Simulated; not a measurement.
Monolayer Zr2CF2 (M2XT2 MXene (fcc sites)-type, P-3m1 in the vacuum cell, 5 atoms) under equal strain ε along x and y, atoms relaxed, PBE (plane waves, PAW). Strained cells keep size and symmetry, so buckling is not allowed; words on stability below refer to the unstrained layer.

| ε (%) | tension xx (N/m) |
|---|---|
| -4 | ? |
| -2 | -4.84 |
| 0 | 0.00 |
| 2 | 4.26 |
| 4 | 7.96 |

**Question.** Fit the shown tensions and predict the withheld one.

**Answer.** A parabola gives σ = 0.00 + 227.6ε + (-712)ε² N/m, whose slope estimates C11 + C12. At ε = -0.04 that is -10.24 N/m. The run itself gave -9.39 N/m.

The layer was typed in or built on a layer type; whether it exists free-standing was not checked. The PBE relaxation kept the symmetry of its start; its stability against distortions is not shown here. The run is not spin-polarised.

Potentials: the later of the program's two PAW sets.
